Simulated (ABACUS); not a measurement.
Set-up for a self-consistent single point of AlN (P6_3mc, 4 atoms in the cell; from Materials Project mp-661, changed as shown).

```
AlN
1.0
    3.17552     0.00000     0.00000
   -1.58776     2.75008     0.00000
    0.00000     0.00000     5.14314
Al N
2 2
Direct
  0.66667   0.33333   0.49929
  0.33333   0.66667   0.99929
  0.66667   0.33333   0.88071
  0.33333   0.66667   0.38071
```

Method: PBE, PseudoDojo 0.5 standard norm-conserving PBE (tails mended) pseudopotentials (plane waves; ABACUS).

ABACUS settings:

- KPT: Gamma 12 12 8 0 0 0
- basis_type: pw
- dft_functional: PBE
- ecutwfc: 84 Ry
- smearing_method: gaussian
- smearing_sigma: 0.00367493 Ry
- potentials: PseudoDojo 0.5 standard norm-conserving PBE (tails mended)
- symmetry: 1
- ks_solver: cg
- scf_nmax: 100
- scf_thr: 1.0e-09 Ry
- mixing_type: broyden

Results:

| Quantity | Value |
|---|---|
| Number of valence electrons | 16 |
| Number of bands | 18 |
| Number of k-points after the program's reduction | 215 |
| Number of plane waves (most at a k-point) | 3995 |
| Number of SCF iterations | 17 |
| FFT grid | 36 × 36 × 60 |
| Free energy E − TS | -696.2290 eV |
| Top of the valence band (on the code's own zero) | 6.36 eV |
| Gap on the k-point mesh | 3.61 eV |
| Pressure | -9.47 GPa |
| Largest force (vector length) | 0.090 eV/Å |

Forces (eV/Å):
```tsv
atom	Fx	Fy	Fz
Al1	0.000	0.000	0.090
Al2	0.000	0.000	0.090
N3	0.000	0.000	-0.090
N4	0.000	0.000	-0.090
```

Stress (GPa, positive for compression):
```
 -8.57    0.00    0.00
  0.00   -8.57    0.00
  0.00    0.00  -11.28
```

The gap is read on the k-point mesh of the run and can differ from the gap over the whole zone at this level.

For comparison: a first run was changed to give this one (lattice vector c scaled by 1.01), and from it to this one the free energy rises by 6.6 meV/atom, the pressure goes from -7.99 to -9.47 GPa, the largest force goes from 0.012 to 0.090 eV/Å and the gap on the mesh goes from 3.672 to 3.607 eV.

The structure comes from a collection of computed structures, made at another level of theory; the collection holds predicted forms beside known ones. Its lattice was then scaled.

Cost on one core: roughly 7 core-minutes.

“Tails mended”: in these copies of the files the far tail of each local potential was reset to the Coulomb form.
